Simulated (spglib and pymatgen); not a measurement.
Film: Ba(CuS)2, I4/mmm (No. 139), a = b = 3.9019 Å, c = 12.6501 Å, α = β = γ = 90.00°.

Substrate: CaF2, Fm-3m (No. 225), a = b = c = 5.5160 Å, α = β = γ = 90.00°; face (001).

**Question.** How well do low-index faces of Ba(CuS)2 match CaF2 (001)? Give a small common cell within about 3 % in length and 1 % in angle.

**Answer.** Several could match; the one computed here: lattice matching after Zur and McGill, cells up to 250 Å², about 3 % in length and 1 % in angle, strain as put on the film; geometry alone, chemistry at the interface ignored.

```csv
film face,film meshes,substrate meshes,area (Å²),side 1 (Å),side 2 (Å),angle (°),strain 1 (%),strain 2 (%)
(001),1,1,15.2,3.90,3.90,90.0,-0.0,-0.0
(100),3,10,152.1,3.90,39.00,90.0,-0.0,+2.8
(110),3,7,106.5,5.52,19.50,81.9,-0.0,+1.7
(101),6,10,152.1,3.90,39.00,90.0,-0.0,-1.8
```

CaF2: Structure: Materials Project mp-2741, relaxed with DFT.

Coordinates from mp-4255 of the Materials Project (computed, not measured). Worked out with spglib and pymatgen to 0.01 Å.
